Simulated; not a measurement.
# NaBOF₂: ²³Na nuclear quadrupole resonance

Cell: a computed structure from the Materials Project (it need not be an observed phase), atoms as given.

```
CELL_PARAMETERS angstrom
5.98006 -3.47697 0.00000
5.98006 3.47697 0.00000
-3.79219 0.00000 8.64774
ATOMIC_POSITIONS crystal
Na 0.00000 0.50000 0.50000
Na 0.50000 0.00000 0.00000
Na 0.86861 0.31770 0.99815
Na 0.68230 0.13139 0.50185
Na 0.13139 0.68230 0.00185
Na 0.31770 0.86861 0.49815
B 0.21081 0.78919 0.75000
B 0.78919 0.21081 0.25000
B 0.62928 0.57925 0.74564
B 0.42075 0.37072 0.75436
B 0.37072 0.42075 0.25436
B 0.57925 0.62928 0.24564
O 0.41844 0.78168 0.74462
O 0.21832 0.58156 0.75538
O 0.58156 0.21832 0.25538
O 0.78168 0.41844 0.24463
O 0.62252 0.37748 0.75000
O 0.37748 0.62252 0.25000
F 0.80047 0.62674 0.88239
F 0.37326 0.19953 0.61761
F 0.19953 0.37326 0.11761
F 0.62674 0.80047 0.38239
F 0.12692 0.96581 0.88499
F 0.03419 0.87308 0.61501
F 0.87308 0.03419 0.11501
F 0.96581 0.12692 0.38499
F 0.71778 0.53426 0.61230
F 0.46574 0.28222 0.88770
F 0.28222 0.46574 0.38770
F 0.53426 0.71778 0.11230
```

Sites (sets of like atoms) are named by element and the number of their first atom in this list.

All values are calculated (DFT, r2SCAN, plane waves and PAW, scalar-relativistic, 500 eV cutoff, Γ-centred 4×4×3 k-points, Fermi–Dirac smearing 0.02 eV), not measured.

²³Na: I = 3/2, Q = 104.0 mb (year-2017 value). Static lattice, zero field.

Sites with a gradient: Na1 (atoms 1, 2; 2 O at 2.40 Å, 6 F at 2.41–2.55 Å); Na3 (atoms 3, 4, 5, 6; 6 F at 2.33–2.74 Å, 2 O at 2.39–2.40 Å).

Q: The simulated spectrum has lines at 1.17, 1.37 MHz. Sort them into the sets that belong together, and say which site each set most likely comes from.

A: For I = 3/2 there is one line, ν = (|C_Q|/2)(1 + η²/3)^½. Na1: 1.37 MHz (|C_Q| = 2.62 MHz, η = 0.52). Na3: 1.17 MHz (|C_Q| = 2.28 MHz, η = 0.37).

The sites follow from the calculation. Like point charges on the first shell alone (each adding as 1/d³) would give the same order.

The largest force is 0.5 eV/Å, so the atoms aren't at the calculated equilibrium and relaxing them would move these values.

Cost: the run behind this (30 atoms in its input) took 2.1 min (wall time) on one thread of Intel Xeon Platinum 8175M (Skylake/Cascade Lake). Command: `dft run input.yaml --threads 1 --pin off --max-ram 2560MiB --backend cpu --events-out ev --progress --plain --runs-dir out`. The host was shared with other jobs. The program was a development build.
